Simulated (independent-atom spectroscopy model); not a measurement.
Calculated thin-foil intensities (RBEB ionisation, xraylib yields and rates) for an ideal detector. Only a fixed set of main lines is modelled (Kα, Kβ; from Sc Lℓ, Lη, Lα, Lβ1-4,6,15, Lγ1-3; from Gd Mα and Mβ, which are rough), and Siegbahn partners within 80 eV are merged at their weighted mean. Lines under 0.5 % are left out. Conditions: 120 keV beam, spectrum up to 20 keV.

Q: Every element of the compound shows at least one peak. Which elements are present, and in what ratio?

```csv
energy (keV),relative intensity
1.482,1.5
1.542,0.56
1.694,36.8
1.752,15.8
1.823,2.2
3.045,3.7
3.272,1.2
3.443,100.0
3.663,42.2
3.734,17.6
3.792,0.76
3.905,11.8
4.132,5.1
4.376,3.5
13.375,19.8
14.958,3.1
```

In this model the signal per atom, relative to the largest, is 1.00 for the peak at 1.694, 0.905 for the peak at 3.443.

A: RbSn₃. Assignments: 1.482 Rb Lℓ, 1.542 Rb Lη, 1.694 Rb Lα1,2, 1.752 Rb Lβ1, 1.823 Rb Lβ3,4, 3.045 Sn Lℓ, 3.272 Sn Lη, 3.443 Sn Lα1,2, 3.663 Sn Lβ1, 3.734 Sn Lβ3,4, 3.792 Sn Lβ6, 3.905 Sn Lβ2,15, 4.132 Sn Lγ1, 4.376 Sn Lγ2,3, 13.375 Rb Kα1,2, 14.958 Rb Kβ1,3. Intensity over signal per atom gives Rb 36.8/1.00 ≈ 37, Sn 100.0/0.905 ≈ 110, in the ratio 1 : 3.
